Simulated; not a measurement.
An input:

Input:
```yaml
crystal:
  lattice:
    - [4.8275235212, 0.0, 0.0]
    - [0.0, 4.8275235212, 0.0]
    - [0.0, 0.0, 3.2382250541]
  atoms:
    - { symbol: Sn, position: [0.0, 0.0, 0.0] }
    - { symbol: Sn, position: [0.5, 0.5, 0.5] }
    - { symbol: O, position: [0.306601941, 0.306601941, 0.0] }
    - { symbol: O, position: [0.806601941, 0.193398059, 0.5] }
    - { symbol: O, position: [0.193398059, 0.806601941, 0.5] }
    - { symbol: O, position: [0.693398059, 0.693398059, 0.0] }
kpoints:
  mp_grid: { grid: [6, 6, 9] }
  band_path:
    path:
      - [[0.0, 0.0, 0.0], [0.0, 0.5, 0.0], [0.5, 0.5, 0.0], [0.0, 0.0, 0.0], [0.0, 0.0, 0.5], [0.0, 0.5, 0.5], [0.5, 0.5, 0.5], [0.0, 0.0, 0.5]]  # Γ-X-M-Γ-Z-R-A-Z
      - [[0.0, 0.5, 0.0], [0.0, 0.5, 0.5]]  # X-R
      - [[0.5, 0.5, 0.0], [0.5, 0.5, 0.5]]  # M-A
      - [VBM, CBM]
    npoints: 12
basis: { xc_grid: 2 }
hamiltonian:
  xc: pbe
  pseudopotentials: { kind: paw }
scf:
  n_extra_bands: 12
  convergence: { dr2_threshold: 0.0000000001 }
  occupations: { method: fixed }
checkpoint: { write: static.run }
output:
  forces: true
  stress: true
  eigenvalues: true
  cutoff_correction: 700 eV
  dos:
    e_range: [-15.0, 12.0]
    de: 0.05
    nscf_kmesh: { grid: [9, 9, 13] }
    projected: { site_lists: { cell: [O, Sn] } }
```

**Question.** How many symmetry operations and irreducible k-points will the run report?

**Answer.** 16 operations, 50 of 324 k-points.

**Question.** With a cutoff of 420 eV, how many plane waves at Γ?

**Answer.** 1495.

It took about 28 core-seconds (a rough figure) on shared server cores.

Space group P4_2/mnm (rutile). The PBE relaxation kept the symmetry of its start. Spin–orbit coupling is left out wherever it is not named.

Potentials: the later of the program's two PAW sets.

The program is a plane-wave DFT code.
